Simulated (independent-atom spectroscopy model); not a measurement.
**Li₃Nb₄VO₁₂: electron-excited X-ray lines**

Material: Li₃Nb₄VO₁₂, density 4.682 g/cm³ (from a DFT-relaxed cell). Calculated thin-foil intensities (RBEB ionisation, xraylib yields and rates) for an ideal detector. Only a fixed set of main lines is modelled (Kα, Kβ; from Sc Lℓ, Lη, Lα, Lβ1-4,6,15, Lγ1-3; from Gd Mα and Mβ, which are rough), and Siegbahn partners within 80 eV are merged at their weighted mean. Lines under 0.5 % are left out.

Conditions: 60 keV beam, spectrum up to 10 keV.

```csv
energy (keV),assignment,relative intensity
0.446,V Lℓ,1.6
0.454,V Lη,0.53
0.511,"V Lα1,2",6.3
0.518,V Lβ1,2.2
0.525,"O Kα1,2",100.0
0.590,"V Lβ3,4",0.55
1.902,Nb Lℓ,2.4
1.996,Nb Lη,0.71
2.166,"Nb Lα1,2",63.6
2.257,Nb Lβ1,22.8
2.329,"Nb Lβ3,4",5.1
2.367,"Nb Lβ2,15",1.5
2.462,Nb Lγ1,0.56
2.664,"Nb Lγ2,3",0.77
4.950,"V Kα1,2",13.6
5.427,"V Kβ1,3",1.8
```

Question: How do the shares of the listed intensity compare with the atomic fractions?

Answer: O: 44.6 % of the intensity, 60.0 % of the atoms; Nb: 43.5 % of the intensity, 20.0 % of the atoms; V: 11.9 % of the intensity, 5.0 % of the atoms. Ionisation cross sections and fluorescence yields differ from line to line. No peak is listed for Li (not excited, outside the range or under the cut).
